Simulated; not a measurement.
# NaTl-type AcIr

The computed numbers are results of PBEsol, scalar-relativistic (no spin polarisation) in a plane-wave PAW code at 600 eV, Γ-centred 8×8×8 mesh, 0.05 eV Gaussian smearing; PAW files: the program's generated set soft_2.

```
Ac Ir
1.0
     0.00000    3.73677    3.73677
     3.73677    0.00000    3.73677
     3.73677    3.73677    0.00000
Ac Ir
2 2
Direct
  0.75000 0.75000 0.75000
  0.50000 0.50000 0.50000
  0.00000 0.00000 0.00000
  0.25000 0.25000 0.25000
```

The start was a prototype's sites filled with these elements, not a measured cell.

The pressure at this geometry is -11.5 GPa.

Task: Which orbitals carry the states at the Fermi level, and how many states are there?

Result: Within 0.1 eV of it: Ir 5d 66 %, Ac 6d 24 % (shares among the projected shells; no valence p shell of Ir is among them; no valence p shell of Ac is among them). The Fermi level sits on a steep edge: the density of states is 6.1, 2.6 and 3.1 states/eV per cell at −0.1, 0 and +0.1 eV.

Density of states (tetrahedra, averaged over 0.5 eV; states/eV per cell of 4 atoms; energy in eV from the Fermi level; projections on Löwdin-orthogonalised atomic orbitals, summed over sites):

```csv
E,total,Ir 5d,Ac 6d,Ac 5f,Ir 6s,Ac 7s
-5.60,0.0,0.0,0.0,0.0,0.0,0.0
-5.10,0.2,0.0,0.0,0.0,0.1,0.1
-4.60,0.3,0.0,0.0,0.0,0.1,0.1
-4.10,0.7,0.0,0.1,0.0,0.3,0.2
-3.60,3.4,0.5,1.3,0.1,1.1,0.2
-3.10,2.6,0.9,1.0,0.1,0.4,0.1
-2.60,2.6,1.5,0.7,0.1,0.1,0.1
-2.10,10.1,7.7,1.4,0.3,0.1,0.4
-1.60,7.9,6.3,0.9,0.3,0.1,0.2
-1.10,7.1,5.0,1.4,0.2,0.1,0.1
-0.60,7.3,5.3,1.3,0.3,0.1,0.2
-0.10,6.5,4.9,1.0,0.3,0.1,0.1
0.40,4.7,1.5,1.9,0.6,0.1,0.4
0.90,2.1,0.4,1.0,0.4,0.0,0.1
1.40,0.4,0.0,0.2,0.1,0.0,0.0
1.90,0.6,0.2,0.3,0.1,0.0,0.0
2.40,5.8,1.3,2.9,0.9,0.2,0.2
2.90,6.3,1.0,2.8,1.5,0.4,0.2
3.40,6.1,0.7,2.5,2.1,0.4,0.1
```

These numbers lack spin–orbit coupling.

Time and hardware: the PBEsol single point behind this (4 atoms in its input) took 19 s of wall time on 4 threads (processor not recorded). The program was a development build.
